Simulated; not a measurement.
NaTaO3 (cubic perovskite)

```xyz
10
Lattice="7.8298 0.0000 0.0000 3.9149 3.9149 0.0000 3.9149 0.0000 3.9149" Properties=species:S:1:pos:R:3 pbc="T T T"
Na     0.0000     0.0000     0.0000
Na     3.9149     0.0000     0.0000
Ta     9.7872     1.9574     1.9574
Ta     5.8723     1.9574     1.9574
O      1.9574     0.0000     1.9574
O      5.8723     0.0000     1.9574
O      7.8298     1.9574     1.9574
O      3.9149     1.9574     1.9574
O      1.9574     1.9574     0.0000
O      5.8723     1.9574     0.0000
```

The atoms are displaced by Q × the pattern below (from a DFPT mode at R = (0.5, 0.5, 0.5), largest move 1; Q in Å), at fixed cell. It is one choice among 3 degenerate patterns. (q is in reciprocal vectors of the primitive cell; the cell shown is doubled to hold the pattern.)

| atom | x | y | z |
|---|---|---|---|
| O5 | 0.000 | 0.000 | 1.000 |
| O6 | 0.000 | 0.000 | -1.000 |
| O9 | 0.000 | -1.000 | 0.000 |
| O10 | 0.000 | 1.000 | 0.000 |

Atoms not listed stay in place.

These are LDA (plane waves to 420 eV, PAW, scalar-relativistic) values and carry that method's errors. k mesh 9×9×9 (Γ-centred), Fermi-Dirac smearing 0.05 eV. The energy includes the smearing's −TS. NaTaO3 is run without spin polarisation. NaTaO3 was relaxed with its symmetry unable to fall. Spin-orbit coupling is left out, though Ta is heavy. ΔE is measured from the undisplaced structure.

Problem. Give the computed ΔE (eV/cell) at Q (Å) = -0.660, -0.330, -0.220, 0.330, 0.440.

Solution. 
```
Q (Å)   ΔE (eV/cell)
------  ------------
-0.660         0.773
-0.330        -0.123
-0.220        -0.086
0.330         -0.123
0.440         -0.058
```

(For displaced atoms, the force is minus the slope of the energy, and its curvature is a force constant, which sets phonon frequencies.)
